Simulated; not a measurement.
**Is this P₅N₂ stable against decomposition?**

Theory: DFT PBE, scalar-relativistic, plane waves, PAW. All cells share a 420 eV cutoff and Γ-centred k meshes spaced at most about 0.3 Å⁻¹ (about 0.25 or finer for metals, 2π included). No spin polarisation.

Energies over the elements count from the elements' standard structures at the same level (N₂ as a molecule), with no fitted energy shifts. The references include black phosphorus.

Temperature and zero-point effects are left out. In P5N2 P2/m an odd number of electrons in the primitive cell allows no gap without spin; a larger cell or a magnetic state could open one. The reference form of P is held partly by dispersion forces, which this level lacks.

The competitors are the elements and 1 reference phase of this chemical system (from databases or known types: P3N5), relaxed at the same level; other known phases may be missing.

The candidate was reached from: 5-, 6-connected net, elements by coordination.

```
CELL_PARAMETERS angstrom
5.09411 0.00000 0.00000
0.00000 2.65181 0.00000
-2.34057 0.00000 7.38137
ATOMIC_POSITIONS crystal
P 0.22284 0.00000 0.58483
P 0.77716 0.00000 0.41517
P 0.88135 0.00000 0.85232
P 0.11865 0.00000 0.14768
P 0.50000 0.00000 0.00000
N 0.18481 0.00000 0.79305
N 0.81519 0.00000 0.20695
```

Problem. Into what would it decompose?

Solution. Its formation energy is 0.310 eV/atom. The lowest competing mixture at this composition is this:

```tsv
phase	space group	source	share of atoms	ΔE_f (eV/atom)
P	-	element	0.5429	-0.0005
P3N5	C2/c (No. 15)	Materials Project	0.4571	-0.258
```

The lowest database cell of P (-0.0005) lies slightly below the reference, hence the non-zero entry.

The mixture lies at -0.118 eV/atom, and the candidate lies 0.43 eV/atom above it. The candidate matches no cell in the subsets of the Crystallography Open Database and the Materials Project at hand. A phase this far over the hull is unlikely to be made. It holds P–P pairs (shortest 2.24 Å).
